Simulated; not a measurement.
NaTl₂MoF₆:
```yaml
crystal:
  lattice:
    - [0.00000, 4.30037, 4.30037]
    - [4.30037, 0.00000, 4.30037]
    - [4.30037, 4.30037, 0.00000]
  atoms:
    - { symbol: Na, position: [0.50000, 0.50000, 0.50000] }
    - { symbol: Tl, position: [0.75000, 0.75000, 0.75000] }
    - { symbol: Tl, position: [0.25000, 0.25000, 0.25000] }
    - { symbol: Mo, position: [0.00000, 0.00000, 0.00000] }
    - { symbol: F, position: [0.76103, 0.23897, 0.76103] }
    - { symbol: F, position: [0.23897, 0.76103, 0.23897] }
    - { symbol: F, position: [0.76103, 0.23897, 0.23897] }
    - { symbol: F, position: [0.23897, 0.76103, 0.76103] }
    - { symbol: F, position: [0.76103, 0.76103, 0.23897] }
    - { symbol: F, position: [0.23897, 0.23897, 0.76103] }
```

Relaxed with r²SCAN. The run started spin-polarised and ended ferromagnetic. Independent-particle spectrum: no excitons, no local fields, no scissors shift; 0.1 eV broadening; ε₁ of the summed bands alone.

Tabulate the dielectric function from r²SCAN (plane waves, PAW).



```
E (eV)  ε₁ xx  ε₂ xx
------  -----  -----
0.0      3.07   0.00
0.3      3.08   0.00
0.6      3.08   0.00
0.9      3.10   0.00
1.2      3.12   0.00
1.5      3.15   0.00
1.8      3.19   0.00
2.1      3.25   0.02
2.4      3.29   0.04
2.7      3.35   0.05
3.0      3.41   0.07
3.3      3.46   0.07
3.6      3.56   0.06
3.9      3.69   0.06
4.2      3.90   0.06
4.5      4.11   0.08
4.8      4.62   0.09
5.1      5.06   0.89
5.4      4.96   1.37
5.7      4.89   1.72
6.0      4.97   2.28
6.3      4.63   2.60
6.6      4.41   3.01
6.9      4.03   3.33
7.2      3.93   3.37
7.5      3.71   4.45
7.8      3.19   3.96
8.1      2.25   5.06
8.4      1.34   6.78
8.7     -0.21   3.81
9.0     -0.15   2.50
9.3      0.19   2.18
9.6      0.98   2.89
9.9      0.77   2.71
10.2    -0.32   2.66
10.5     0.14   2.44
10.8    -0.08   2.52
11.1    -1.15   1.88
11.4    -0.71   0.94
11.7    -0.16   0.71
12.0     0.14   0.77
```

With all bands, ε∞ without local fields is 3.29.

Space group Fm-3m. The workflow started from a Materials Project entry (that database holds measured and hypothetical structures alike); the Crystallography Open Database files this formula in space group No. 225, but the cells were not matched. Its standing as an ambient phase is unchecked. Symmetry was held in the r²SCAN relaxation; its stability against distortions is not shown here. Magnetic state: ferromagnetic, chosen from 3 collinear starts compared on coarse meshes (ties went to the first, and starts can fall back to one state), not a proven ground state. Other orbital occupations within this spin state were not tried. No Hubbard U is applied. Spin–orbit coupling is left out wherever it is not named.

Potentials: the later of the program's two PAW sets.
